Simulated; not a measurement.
## Data sheet: ZrTa (DFT)

ZrTa:
```yaml
crystal:
  lattice:
    - [0.00000, 2.82124, 2.82124]
    - [2.82124, 0.00000, 2.82124]
    - [2.82124, 2.82124, 0.00000]
  atoms:
    - { symbol: Ta, position: [0.00000, 0.00000, 0.00000] }
    - { symbol: Zr, position: [0.50000, 0.50000, 0.50000] }
```

Space group Fm-3m (No. 225), rock salt; conventional cell a = 5.642 Å, b = 5.642 Å, c = 5.642 Å, α = 90.00°, β = 90.00°, γ = 90.00°.

Method: r²SCAN in a plane-wave PAW code. Geometry: relaxed at this level of theory. Other levels are named where they apply.

Cell and energy:

```json
{
 "volume_per_atom": "22.46 Å³",
 "density": "10.06 g/cm³",
 "Formation energy from the elements (no fitted shifts)": "121 kJ/mol-atom"
}
```

Electronic structure:

```json
{
 "electronic_character": "metallic (no gap)",
 "Density of states at the Fermi level": "2.0 states/eV per atom (mean over ±0.08 eV)",
 "Gap with spin–orbit coupling": "none (metallic)"
}
```

Mechanics:

```json
{
  "Bulk modulus (Birch–Murnaghan fit)": "94.9 GPa",
  "Pressure derivative B′": "3.5",
  "Elastic constants (relaxed ions, GPa)": "C11 = 159, C12 = 66.1, C44 = -83.0",
  "mechanical_stability": "unstable (C has a negative eigenvalue)"
}
```

Charges:

```json
{
  "bader_charges": "Ta -0.62, Zr +0.62 e"
}
```

The start of the workflow was typed in or built on a structure type; neither database checked (COD, Materials Project) lists it. Whether it is the stable phase at ambient conditions was not checked. Symmetry was held in the r²SCAN relaxation. No spin polarisation was allowed. Its formation energy is positive at this level, and with C44 negative this hypothetical cell is not even metastable: it is unstable to shear. As this level gives no gap, shear constants depend on the k-mesh and smearing (Fermi–Dirac, 0.1 eV here). The references are the lowest solids computed at this level, not always the standard phases. Scalar-relativistic: spin–orbit coupling is off unless named, which matters more the heavier the elements.

Potentials: the earlier of the program's two PAW sets. The files were generated under PBE; for other functionals the program regenerates the frozen cores, and for LDA and PBEsol the local potential too.
